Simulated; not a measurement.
Input:

Input:
```yaml
crystal:
  lattice:
    - [3.5489285787, 0.0, 0.0]
    - [-1.7744642893, 3.0734623053, 0.0]
    - [0.0, 0.0, 46.0]
  periodic: [true, true, false]
  atoms:
    - { symbol: P, position: [0.3333333333, 0.6666666667, 0.3953241072] }
    - { symbol: Ge, position: [0.6666666667, 0.3333333333, 0.4190891161] }
    - { symbol: P, position: [0.6666666667, 0.3333333333, 0.4698177617] }
    - { symbol: W, position: [0.0, 0.0, 0.5] }
    - { symbol: P, position: [0.6666666667, 0.3333333333, 0.5301822383] }
    - { symbol: Ge, position: [0.6666666667, 0.3333333333, 0.5809108839] }
    - { symbol: P, position: [0.3333333333, 0.6666666667, 0.6046758928] }
kpoints:
  mp_grid: { grid: [12, 12, 1] }
basis: { xc_grid: 2 }
hamiltonian:
  xc: pbe
  pseudopotentials: { kind: paw }
scf:
  occupations: { method: gaussian, width: 0.01 }
relax:
  f_tol: 0.002
  max_steps: 80
  cell: { stress_2d_tol: 0.01 }
output:
  eigenvalues: true
```

Output (shortened):

```
Pseudopotential: P, paw, valence charge 5
Pseudopotential: Ge, paw, valence charge 14
Pseudopotential: W, paw, valence charge 14
Functional definition: PBE
Crystal: 7 atoms, lattice volume = 501.745 Å³
Basis set: ecut = 420 eV, 9675 PW (Γ), exchange–correlation on 48×48×640 points (8 copies of the dense FFT grid, shifted against one another)
Bands: 38, of which v1, the nominal top of the filled ones, is band 31 counted from 1 (30 counted from 0)
Symmetry: 12 space group operations
Space group: P-6m2 (ITA 187), of the structure as read, at distance tolerance 7.9e-5 Å
k-points: 19 of 144 (time reversal used)
SCF iter   1: F=—  HF=-21998.363728 eV  |F-HF|=—  |Δ(HF+E_count)|=         —  Δρ=3.12e-3  dr2=3.86e-1  ethr=1.77e-3  ⟨swp⟩=14.6  Hψ=5115  notcnv=0
preconditioner: auto → Resta (q_TF=auto, 1.925 Å⁻¹)
SCF iter   2: F=—  HF=-21998.381640 eV  |F-HF|=—  |Δ(HF+E_count)|=   1.79e-2  Δρ=3.44e-3  dr2=5.77e-1  ethr=6.22e-4  ⟨swp⟩=4.4  Hψ=1403  notcnv=0  defer=30
SCF iter   3: F=—  HF=-21998.325672 eV  |F-HF|=—  |Δ(HF+E_count)|=   5.60e-2  Δρ=1.30e-3  dr2=1.70e-2  ethr=6.22e-4  ⟨swp⟩=3.1  Hψ=952  notcnv=0  defer=30
SCF iter   4: F=—  HF=-21998.328635 eV  |F-HF|=—  |Δ(HF+E_count)|=   2.96e-3  Δρ=5.75e-4  dr2=8.53e-3  ethr=2.74e-5  ⟨swp⟩=4.6  Hψ=1750  notcnv=0  defer=30
SCF iter   5: F=—  HF=-21998.327475 eV  |F-HF|=—  |Δ(HF+E_count)|=   1.16e-3  Δρ=3.17e-4  dr2=1.62e-3  ethr=1.38e-5  ⟨swp⟩=2.9  Hψ=1097  notcnv=0  defer=30
SCF iter   6: F=—  HF=-21998.327325 eV  |F-HF|=—  |Δ(HF+E_count)|=   1.50e-4  Δρ=2.05e-4  dr2=4.76e-4  ethr=2.62e-6  ⟨swp⟩=3.1  Hψ=1429  notcnv=0  defer=30
SCF iter   7: F=—  HF=-21998.327235 eV  |F-HF|=—  |Δ(HF+E_count)|=   9.01e-5  Δρ=3.84e-5  dr2=1.24e-5  ethr=7.68e-7  ⟨swp⟩=2.7  Hψ=1134  notcnv=0  defer=30
SCF iter   8: F=—  HF=-21998.327285 eV  |F-HF|=—  |Δ(HF+E_count)|=   5.04e-5  Δρ=1.50e-5  dr2=2.34e-6  ethr=2.00e-8  ⟨swp⟩=3.2  Hψ=1579  notcnv=0  defer=30
SCF iter  10: F=-21998.327285 eV  HF=-21998.327285 eV  |F-HF|=2.84e-9  |Δ(HF+E_count)|=   8.10e-8  Δρ=2.05e-6  dr2=4.65e-8  ethr=1.61e-10  ⟨swp⟩=16.7  Hψ=4890  notcnv=0
SCF 1 converged in 10 iterations: F = -21998.327285 eV  dr2 = 4.65e-8
relax step   1: F+E_penalty+E_count = -21998.32728495 eV  Δ(F+E_penalty+E_count) = +0.000e0 eV  max|allowed force component| = 4.468e-4 eV/Å  Δτ_max = 0.0000 Å  P = +0.007 N/m  Ω = 501.745 Å³  fix = [c, alpha, beta]  reactions: c +0.000 N/m  (10 SCF iters, …
Crystal: 7 atoms, lattice volume = 501.745 Å³
iter 1 solved again at ethr=1.43e-7 eV; its pass at ethr=3.10e-3 eV (dr2=8.84e-5 eV) is discarded
SCF iter   1: F=—  HF=-21998.327240 eV  |F-HF|=—  |Δ(HF+E_count)|=         —  Δρ=2.18e-6  dr2=5.57e-8  ethr=1.43e-7  ⟨swp⟩=6.8  Hψ=8868  notcnv=0
preconditioner: auto → Resta (q_TF=auto, 1.925 Å⁻¹)
SCF iter   2: F=—  HF=-21998.327285 eV  |F-HF|=—  |Δ(HF+E_count)|=   4.48e-5  Δρ=1.38e-6  dr2=7.00e-8  ethr=8.98e-11  ⟨swp⟩=4.8  Hψ=2402  notcnv=0
SCF iter   3: F=—  HF=-21998.327285 eV  |F-HF|=—  |Δ(HF+E_count)|=   1.58e-9  Δρ=7.31e-7  dr2=7.52e-9  ethr=8.98e-11  ⟨swp⟩=2.2  Hψ=827  notcnv=0
SCF iter   4: F=—  HF=-21998.327285 eV  |F-HF|=—  |Δ(HF+E_count)|=   7.57e-9  Δρ=3.51e-7  dr2=7.29e-10  ethr=1.21e-11  ⟨swp⟩=3.7  Hψ=1435  notcnv=0
SCF iter   5: F=—  HF=-21998.327285 eV  |F-HF|=—  |Δ(HF+E_count)|=   5.70e-9  Δρ=8.55e-8  dr2=7.81e-11  ethr=1.18e-12  ⟨swp⟩=3.1  Hψ=1358  notcnv=0
SCF iter   6: F=—  HF=-21998.327285 eV  |F-HF|=—  |Δ(HF+E_count)|=   1.54e-9  Δρ=3.34e-8  dr2=1.14e-11  ethr=1.26e-13 (applied; sched 1.00e-12)  ⟨swp⟩=3.2  Hψ=1366  notcnv=0
SCF iter   7: F=—  HF=-21998.327285 eV  |F-HF|=—  |Δ(HF+E_count)|=  4.15e-10  Δρ=2.01e-8  dr2=4.06e-12  ethr=1.84e-14 (applied; sched 1.00e-12)  ⟨swp⟩=3.3  Hψ=1493  notcnv=0
SCF iter   8: F=-21998.327285 eV  HF=-21998.327285 eV  |F-HF|=2.04e-10  |Δ(HF+E_count)|=  7.64e-11  Δρ=3.72e-9  dr2=7.48e-14  ethr=1.00e-12  ⟨swp⟩=6.5  Hψ=4112  notcnv=0
SCF 2 converged in 8 iterations: F = -21998.327285 eV  dr2 = 7.48e-14
relax step   2: F+E_penalty+E_count = -21998.32728498 eV  Δ(F+E_penalty+E_count) = -2.878e-8 eV  max|allowed force component| = 4.294e-4 eV/Å  Δτ_max = 0.0000 Å  P = +0.007 N/m  Ω = 501.745 Å³  fix = [c, alpha, beta]  reactions: c +0.000 N/m  stress off …
basis re-selected at this cell: Δ(F+E_penalty+E_count) = -2.878e-8 eV, ΔP =  0.000 N/m vs the last step
the relaxation is at rest under the 12 symmetry operations that the run kept from its start: a minimum is not shown …
SCF converged after 8 iterations
Free energy (F): -21998.327285 eV
Harris-Foulkes:  -21998.327285 eV  (|F-HF|=2.04e-10)
Internal energy: -21998.327285 eV  (E = F + TS)
E sigma→0 (E₀):  -21998.327285 eV
Fermi energy:    -5.089124 eV
--- Per-component energies (eV) ---
  E_band       = -1377.100824
  E_kinetic    = 953.155205
  E_local      = -253740.702427  (includes V_loc(G=0)·N_el)
  E_nonlocal   = 975.656511
  E_hartree    = 125914.531093
  E_xc         = -663.112350
  E_vxc        = -609.863251  (∫ρ·V_xc dr)
  E_paw        = -14881.666275  (= ΣΔE_a)
  E_vpaw       = -784.409694  (= ΣTr[D̂ρ^β])
  E_aug_tail   = 0.000554  (compensation charges beyond the density's cutoff)
  E_ewald      = 119443.810403
  E_smearing   =  0.000000  (= −TS)
  E_closure    = 0.000000  (closes the sum)
  Σ components = -21998.327285   (vs F -21998.327285, Δ=0.00e0)
  [band-id]    e_kinetic+e_local+e_nonlocal+2·e_hartree+e_vxc+e_vpaw+e_augmentation_tail = -1377.100915   (vs E_band -1377.100824, Δ=-9.16e-5)
--- Forces (eV/Å), atoms counted from 1 ---
  atom   1  P      0.00000000     0.00000000    -0.00042937
  atom   2  Ge     0.00000000     0.00000000    -0.00015175
  atom   3  P      0.00000000     0.00000000    -0.00024973
  atom   4  W      0.00000000     0.00000000     0.00000000
  atom   5  P      0.00000000     0.00000000     0.00024973
  atom   6  Ge     0.00000000     0.00000000     0.00015175
  atom   7  P      0.00000000     0.00000000     0.00042937
  max |Σ_I F_I| component: 1.34e-16 eV/Å
--- 2D stress c σ (N/m, compression-positive) ---
        0.006678       0.000000       0.000000
        0.000000       0.006678       0.000000
        0.000000       0.000000       0.000000
  P = ½ c Tr σ = 0.0067 N/m
--- Band table (eV; the first three rows and the last of 19) ---
  k-point 0: bands = ["-79.1407", "-43.4348", "-43.4348", "-43.2515", "-29.9590", "-29.9590", "-29.9590", "-29.9590", "-29.9538", "-29.9537", "-29.9223", "-29.9223", "-29.9223", "-29.9223", "-18.8932", "-18.7737", "-17.6696", "-15.6900", "-12.6352", …
  k-point 1: bands = ["-79.1405", "-43.4422", "-43.4366", "-43.2503", "-29.9601", "-29.9601", "-29.9579", "-29.9579", "-29.9525", "-29.9524", "-29.9228", "-29.9228", "-29.9220", "-29.9220", "-18.7986", "-18.6791", "-17.5758", "-15.6503", "-12.5697", …
  k-point 2: bands = ["-79.1399", "-43.4624", "-43.4415", "-43.2472", "-29.9628", "-29.9628", "-29.9553", "-29.9553", "-29.9495", "-29.9495", "-29.9241", "-29.9241", "-29.9209", "-29.9209", "-18.5189", "-18.3983", "-17.3068", "-15.5389", "-12.4048", …
  k-point 18: bands = ["-79.1371", "-43.5195", "-43.5033", "-43.2325", "-29.9666", "-29.9666", "-29.9518", "-29.9518", "-29.9387", "-29.9387", "-29.9218", "-29.9218", "-29.9211", "-29.9211", "-16.2384", "-15.6157", "-15.2415", "-15.2412", "-14.0107", …
--- Relaxed structure (1 steps of the walk, 1 accepted, 1 SCFs on fresh bases) ---
  F+E_penalty+E_count = -21998.32728498 eV   max|allowed force component| = 4.294e-4 eV/Å   (the final SCF, on the basis selected at the relaxed cell)
  cell:  # Å, volume = 501.7449 Å³
    - [3.548928578659123, -2.886752533560366e-11, 0.0]
    - [-1.7744642893045615, 3.0734623053498344, 0.0]
    - [0.0, 0.0, 46.0]
  atoms:
    - { symbol: P, position: [0.3333333333333332, 0.6666666666666665, 0.39532410719999994] }
    - { symbol: Ge, position: [0.6666666666666666, 0.3333333333333332, 0.4190891161] }
    - { symbol: P, position: [0.6666666666666666, 0.3333333333333332, 0.46981776169999995] }
    - { symbol: W, position: [-5.286776307823466e-17, -4.758098676895717e-17, 0.5] }
    - { symbol: P, position: [0.6666666666666666, 0.3333333333333332, 0.5301822383] }
    - { symbol: Ge, position: [0.6666666666666666, 0.3333333333333332, 0.5809108839] }
    - { symbol: P, position: [0.3333333333333332, 0.6666666666666665, 0.6046758928] }
```

Cost: about 80 core-seconds (a rough figure) on shared cores.

The layer was typed in or built on a layer type; whether it exists free-standing was not checked. The cell was relaxed with PBE under the symmetry of its start; whether a distortion lowers the energy is not shown. The run is not spin-polarised. Spin–orbit coupling is left out wherever it is not named.

Potentials: the later of the program's two PAW sets.

The program is a plane-wave DFT code.
